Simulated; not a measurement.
A starting guess for TeMo:

```
CELL_PARAMETERS angstrom
      1.73096    -5.26334     0.00000
      1.73096     5.26334     0.00000
      0.00000     0.00000     4.34436
ATOMIC_POSITIONS crystal
  Te 0.63900 0.36100 0.25000
  Mo 0.91800 0.08200 0.25000
  Te 0.36100 0.63900 0.75000
  Mo 0.08200 0.91800 0.75000
```

Problem. What pressure and largest force component does plane-wave PAW PBE find here?

Solution. 3.0 GPa and 0.53 eV/Å.

Problem. Cell and atoms are relaxed under the start's symmetry. What changes?

Solution. The volume grows by 2.6 % and the energy changes by -37 meV/atom; space group Cmcm. Structure at the end of this first relaxation, on a coarse k-mesh:
```
CELL_PARAMETERS angstrom
      1.77658    -5.05414     0.00000
      1.77658     5.05414     0.00000
      0.00000     0.00000     4.52261
ATOMIC_POSITIONS crystal
  Te 0.64384 0.35616 0.25000
  Mo 0.92512 0.07488 0.25000
  Te 0.35616 0.64384 0.75000
  Mo 0.07488 0.92512 0.75000
```

The start of the workflow was typed in or built on a structure type; neither database checked (COD, Materials Project) lists it. Whether it is the stable phase at ambient conditions was not checked. Symmetry was held in the PBE relaxation; whether a distortion lowers the energy is not shown. The run is not spin-polarised. Its formation energy is positive at this level, so the cell may be metastable or incomplete. Spin–orbit coupling is left out wherever it is not named.

Potentials: the later of the program's two PAW sets.
